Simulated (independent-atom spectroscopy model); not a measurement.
# Angle-resolved photoemission from 0.67 nm Ni on Si

Model calculation of the angle-resolved photoelectron peak ratio of a uniform film on a substrate, with effective attenuation lengths from TPP-2M inelastic mean free paths (nominal band gaps) corrected for elastic scattering by the single-scattering albedo, Dirac-Hartree-Slater cross sections, magic-angle geometry in the dipole approximation. Angles are from the surface normal. Film Ni (8.69 g/cm³) on Si (2.33 g/cm³), photon energy 1253.6 eV, peaks Ni 2p3/2 (film) and Si 2s (substrate).

Attenuation lengths: 0.579 nm for the film peak in the film, 1.32 nm for the substrate peak in the film and 2.33 nm in the substrate.

The ratio is R = R∞·[1 − exp(−d/(L_f cos θ))]/exp(−d/(L_s cos θ)), with L_f and L_s the first two lengths and R∞ = 6.998 the ratio of the bulk signals, which holds the third.

```csv
emission angle (°),film/substrate ratio
0,7.97
10,8.09
20,8.50
30,9.26
40,10.6
45,11.5
50,12.9
55,14.7
```
